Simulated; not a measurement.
A starting guess for TaSi₂:

```xyz
3
Lattice="0.0000 3.0964 3.0964 3.0964 0.0000 3.0964 3.0964 3.0964 0.0000" Properties=species:S:1:pos:R:3 pbc="T T T"
Ta     0.0000     0.0000     0.0000
Si     1.5482     1.5482     1.5482
Si     4.6447     4.6447     4.6447
```

Q: What pressure does plane-wave PAW PBE find here?

A: -6.5 GPa.

Q: Cell and atoms are relaxed under the start's symmetry. What changes?

A: The volume shrinks by 6.4 % and the energy changes by -28 meV/atom; space group Fm-3m. Structure at the end of this first relaxation, on a coarse k-mesh:
```xyz
3
Lattice="0.0000 3.0284 3.0284 3.0284 0.0000 3.0284 3.0284 3.0284 0.0000" Properties=species:S:1:pos:R:3 pbc="T T T"
Ta     0.0000     0.0000     0.0000
Si     1.5142     1.5142     1.5142
Si     4.5426     4.5426     4.5426
```

A made-up cell: these elements were put on the sites of a structure type; neither database checked (COD, Materials Project) lists it. COD files the formula under space group No. 180, 181, so this cell is another polymorph or a model. Its standing as an ambient phase is unchecked. The cell was relaxed with PBE under the symmetry of its start; its stability against distortions is not shown here. No spin polarisation was allowed. Scalar-relativistic: spin–orbit coupling is off unless named, which matters more the heavier the elements.

Potentials: the later of the program's two PAW sets.
